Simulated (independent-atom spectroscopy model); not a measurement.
Model calculation of the angle-resolved photoelectron peak ratio of a uniform film on a substrate, with effective attenuation lengths from TPP-2M inelastic mean free paths (nominal band gaps) corrected for elastic scattering by the single-scattering albedo, Dirac-Hartree-Slater cross sections, magic-angle geometry in the dipole approximation. Angles are from the surface normal. Film Sc (2.83 g/cm³) on MgO (3.58 g/cm³), photon energy 1486.7 eV, peaks Sc 2p3/2 (film) and Mg 1s (substrate).

Attenuation lengths: 2.42 nm for the film peak in the film, 0.579 nm for the substrate peak in the film and 0.545 nm in the substrate.

Task: The model is R = R∞·[1 − exp(−d/(L_f cos θ))]/exp(−d/(L_s cos θ)), with L_f and L_s the lengths of the film and substrate peaks in the film, and R∞ = 1.136 the ratio of the two bulk signals. How thick is the film?

```
emission angle (°)  film/substrate ratio
                 0                 0.725
                10                 0.746
                20                 0.819
                30                 0.967
                40                  1.26
                45                  1.51
                50                  1.89
                55                  2.53
```

Result: d = 0.61 nm. At normal emission 1 − exp(−d/L_f) = 0.223 and exp(−d/L_s) = 0.349, which gives R ≈ 0.725.
